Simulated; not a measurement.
CoSi2 (fluorite or antifluorite type), relaxed with PBE (plane waves, PAW): a = b = c = 5.3603 Å, α = β = γ = 90.00°.

```
Quantity              Value
--------------------  -----
ΔH_f (eV/atom)        -0.46
B₀ by P(V) fit (GPa)    178
```

Task: The same phase is relaxed and computed with LDA in the same code. What are the cell and these values now?

Result: a = 5.2742 Å, b = 5.2742 Å, c = 5.2742 Å, α = 90.00°, β = 90.00°, γ = 90.00°.

- ΔH_f (eV/atom) = -0.62
- B₀ by P(V) fit (GPa) = 203

All cells were relaxed under the symmetry of their starts (and spin orders); stability against distortions was not tested throughout. Named crystals with no word on spin ran without spin polarisation.

Potentials: the earlier of the program's two PAW sets. The files were generated under PBE; for other functionals the program regenerates the frozen cores, and for LDA and PBEsol the local potential too.

The program is a plane-wave DFT code.

Formation energies count from the lowest solids of the elements computed at the same level, not from gases.
